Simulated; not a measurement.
KYTe₂:
```yaml
crystal:
  lattice:
    - [2.24627, 1.29688, 8.17051]
    - [-2.24627, 1.29688, 8.17051]
    - [0.00000, -2.59377, 8.17051]
  atoms:
    - { symbol: K, position: [0.50000, 0.50000, 0.50000] }
    - { symbol: Y, position: [0.00000, 0.00000, 0.00000] }
    - { symbol: Te, position: [0.26338, 0.26338, 0.26338] }
    - { symbol: Te, position: [0.73662, 0.73662, 0.73662] }
```

Relaxed with r²SCAN. Special points in fractions of this cell's reciprocal vectors: Γ (0.000, 0.000, 0.000); T (0.500, 0.500, 0.500); H2 (0.817, 0.183, 0.500); H0 (0.500, -0.183, 0.183); L (0.500, 0.000, 0.000); S0 (0.342, -0.342, 0.000); S2 (0.658, 0.000, 0.342); F (0.500, 0.000, 0.500).

Problem. List the band energies nearest the valence-band maximum at these points for the unnamed program at the r²SCAN with spin–orbit coupling level (PAW).

Solution. In eV from the valence-band maximum; about four levels below and three above (degenerate sets whole), none deeper than 8.9 eV; points with the same levels are listed once.

```csv
k,below,above
Γ,-0.24 -0.24 0.00 0.00,2.27 2.27 2.27 2.27
T,-0.61 -0.61 -0.13 -0.13,2.30 2.30 2.30 2.30
H2,-1.69 -1.69 -1.56 -1.56,2.51 2.51 3.02 3.02
L,-1.61 -1.61 -1.20 -1.20,1.71 1.71 3.41 3.41
S0,-1.70 -1.70 -1.58 -1.58,2.53 2.53 3.10 3.10
F,-1.55 -1.55 -1.08 -1.08,1.40 1.40 3.38 3.38
```

Space group R-3m. The first step of the workflow began from a Materials Project structure, measured or hypothetical; the Crystallography Open Database copy checked does not list it. Its standing as an ambient phase is unchecked. The r²SCAN relaxation kept the symmetry of its start; its stability against distortions is not shown here. The run is not spin-polarised.

Potentials: the later of the program's two PAW sets.
